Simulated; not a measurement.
FeRh:
```xyz
2
Lattice="2.9927 0.0000 0.0000 0.0000 2.9927 0.0000 0.0000 0.0000 2.9927" Properties=species:S:1:pos:R:3 pbc="T T T"
Fe     0.0000     0.0000     0.0000
Rh     1.4964     1.4964     1.4964
```
The run started spin-polarised and ended ferromagnetic.

Relaxed with r²SCAN. Special points in fractions of this cell's reciprocal vectors: Γ (0.000, 0.000, 0.000); X (0.000, 0.500, 0.000); M (0.500, 0.500, 0.000); R (0.500, 0.500, 0.500).

Task: List the band energies nearest the Fermi level at these points for DFT-r²SCAN with PAW potentials.

Result: In eV from the Fermi level; about four levels below and three above (degenerate sets whole), none deeper than 8.9 eV; … stands for higher levels left out; points with the same levels are listed once.

```json
[
 {"k": "Γ ↑", "below": "-2.96 -2.96 -1.17 -1.17 -1.17", "above": "…"},
 {"k": "X ↑", "below": "-3.22 -3.22 -2.12 -1.95", "above": "0.33 …"},
 {"k": "M ↑", "below": "-1.10 -1.10 -0.01 -0.01", "above": "…"},
 {"k": "R ↑", "below": "-3.69 -3.69 -1.20 -1.20", "above": "7.00 …"},
 {"k": "Γ ↓", "below": "-5.02 -5.02 -1.96 -1.96 -1.96", "above": "1.02 1.02 1.65 1.65 1.65"},
 {"k": "X ↓", "below": "-0.99 -0.94 -0.31 -0.31", "above": "0.49 1.67 2.12"},
 {"k": "M ↓", "below": "-3.47 -3.47 -0.24 -0.24", "above": "0.42 0.50 1.10"},
 {"k": "R ↓", "below": "-4.69 -4.69 -4.69 -1.89 -1.89 -1.89", "above": "0.58 0.58 1.72 1.72"}
]
```

Space group Pm-3m (CsCl type). The workflow started from a Materials Project entry (that database holds measured and hypothetical structures alike); the Crystallography Open Database files this formula in space group No. 221, but the cells were not matched. Whether it is the stable phase at ambient conditions was not checked. The cell was relaxed with r²SCAN under the symmetry of its start; whether a distortion lowers the energy is not shown. Spin order of the final state: ferromagnetic, chosen from 5 collinear starts compared on coarse meshes (ties went to the first, and starts can fall back to one state), not a proven ground state. The G-type antiferromagnetic order that FeRh takes at low temperature was not among the starts. Other orbital occupations within this spin state were not tried. For itinerant 3d metals, meta-GGAs of the SCAN family and hybrids are commonly reported to give too large moments. Scalar-relativistic: spin–orbit coupling is off unless named, which matters more the heavier the elements.

Potentials: the later of the program's two PAW sets.
